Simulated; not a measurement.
Starting cell, Ta₂O₅ (space group C2):

```
CELL_PARAMETERS angstrom
      2.90417    -2.48909     0.00000
      2.90417     2.48909     0.00000
     -2.54075     0.00000     5.09676
ATOMIC_POSITIONS crystal
  Ta 0.23365 0.15029 0.29080
  Ta 0.84971 0.76635 0.70920
  O  0.63144 0.23082 0.65453
  O  0.76918 0.36856 0.34547
  O  0.24675 0.10675 0.95252
  O  0.89325 0.75325 0.04748
  O  0.26701 0.73299 0.50000
```

A phonon eigenvector at Γ is frozen into this cell: atom i moves by Q times the vector below, so Q is the largest atomic displacement, in Å. The cell is held.

```json
[
 {"atom": "Ta1", "x": "0.029", "y": "-0.067", "z": "-0.095"},
 {"atom": "Ta2", "x": "-0.029", "y": "-0.067", "z": "0.095"},
 {"atom": "O3", "x": "-0.135", "y": "-0.073", "z": "-0.113"},
 {"atom": "O4", "x": "0.135", "y": "-0.073", "z": "0.113"},
 {"atom": "O5", "x": "0.180", "y": "0.984", "z": "0.017"},
 {"atom": "O6", "x": "-0.180", "y": "0.984", "z": "-0.017"},
 {"atom": "O7", "x": "0.000", "y": "-0.307", "z": "0.000"}
]
```

Calculation: LDA (plane waves to 420 eV, PAW, scalar-relativistic). k mesh 9×9×7 (Γ-centred), Fermi-Dirac smearing 0.05 eV. E stands for the smeared free energy. Spin-orbit coupling is left out, though Ta is heavy. Ta2O5 is run without spin polarisation. Ta2O5 was relaxed with its symmetry unable to fall, and the cell is no true minimum: it has imaginary phonons at the zone boundary (190i cm⁻¹ at q = (½, ½, 0)), which a scan at Γ can't show. This structure of Ta2O5 comes from the Materials Project and wasn't matched to a measured cell, so whether it has been observed is unchecked. ΔE is measured from the undisplaced structure.

```json
[
 {"Q (Å)": "-0.2800", "ΔE (meV/cell)": "294"},
 {"Q (Å)": "-0.2333", "ΔE (meV/cell)": "205"},
 {"Q (Å)": "-0.1867", "ΔE (meV/cell)": "withheld"},
 {"Q (Å)": "-0.1400", "ΔE (meV/cell)": "75"},
 {"Q (Å)": "-0.0933", "ΔE (meV/cell)": "34"},
 {"Q (Å)": "-0.0467", "ΔE (meV/cell)": "8"},
 {"Q (Å)": "0.0000", "ΔE (meV/cell)": "0"},
 {"Q (Å)": "0.0467", "ΔE (meV/cell)": "9"},
 {"Q (Å)": "0.0933", "ΔE (meV/cell)": "35"},
 {"Q (Å)": "0.1400", "ΔE (meV/cell)": "80"},
 {"Q (Å)": "0.1867", "ΔE (meV/cell)": "145"},
 {"Q (Å)": "0.2333", "ΔE (meV/cell)": "228"},
 {"Q (Å)": "0.2800", "ΔE (meV/cell)": "331"}
]
```

### Question
Fit a polynomial form (powers 2, 3, 4) to the given rows and predict ΔE at Q = -0.1867.

### Answer
Least squares on the 12 given rows: ΔE = (3967)·Q² + (863.0)·Q³ + (244.0)·Q⁴, in meV/cell with Q in Å; root-mean-square residual 0.4 meV/cell. At -0.1867 the fit gives 133 meV/cell; the calculation gives 132 meV/cell, so the interpolation is off by 1 (+0.8 %). The quadratic term alone would give 138 meV/cell.

(A displaced cell: forces are minus the slopes of the energy, force constants its curvatures, and phonons follow from these.)
